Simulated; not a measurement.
The relaxed structure here is a generated cell of Zr: the first start was made by a random draw of sites in a space group, and the end was not matched to a known phase here, so it may be hypothetical. Known forms of Zr include space group No. 194.

A relaxed structure of Zr. Calculation: r2SCAN (plane waves to 500 eV, PAW, scalar-relativistic).

```cif
data_Zr6
_chemical_formula_sum 'Zr6'
_space_group_name_H-M_alt 'P 1'
_space_group_IT_number 1
_cell_length_a 9.20245
_cell_length_b 9.20245
_cell_length_c 4.88589
_cell_angle_alpha 90.000
_cell_angle_beta 90.000
_cell_angle_gamma 160.254
loop_
_space_group_symop_operation_xyz
  'x, y, z'
loop_
_atom_site_label
_atom_site_type_symbol
_atom_site_fract_x
_atom_site_fract_y
_atom_site_fract_z
_atom_site_occupancy
Zr1 Zr 0.53935 0.46065 0.25000 1
Zr2 Zr 0.29087 0.70913 0.75000 1
Zr3 Zr 0.46065 0.53935 0.75000 1
Zr4 Zr 0.12117 0.87883 0.75000 1
Zr5 Zr 0.87883 0.12117 0.25000 1
Zr6 Zr 0.70913 0.29087 0.25000 1
```

**Question.** Find the space group and the Wyckoff positions (tolerance 0.01 Å).

**Answer.** Space group Cmcm (No. 63); a = 3.156 Å, b = 18.132 Å, c = 4.886 Å, α = 90.00°, β = 90.00°, γ = 90.00°

```
atom  site  symmetry       x       y       z
----  ----  --------  ------  ------  ------
Zr      4c       m2m  0.0000  0.4607  0.2500
Zr      4c       m2m  0.0000  0.2909  0.2500
Zr      4c       m2m  0.0000  0.1212  0.2500
```

**Question.** Give the shortest distances between elements (the closest pairs, up to four, under 3.6 Å).

**Answer.** Zr–Zr 2.83 Å.

| Property | Value |
|---|---|
| Volume per atom | 23.30 Å³ |
| Band gap | zero (metallic) |
| Density of states at the Fermi level | about 1.2 states/eV/atom (0.05 eV Fermi–Dirac broadening, 15×15×10 k-mesh) |

No spin polarisation in the result.

It was reached from a disturbed copy of a Pmmm (No. 47) cell, against which it lies -0.85 eV/atom.
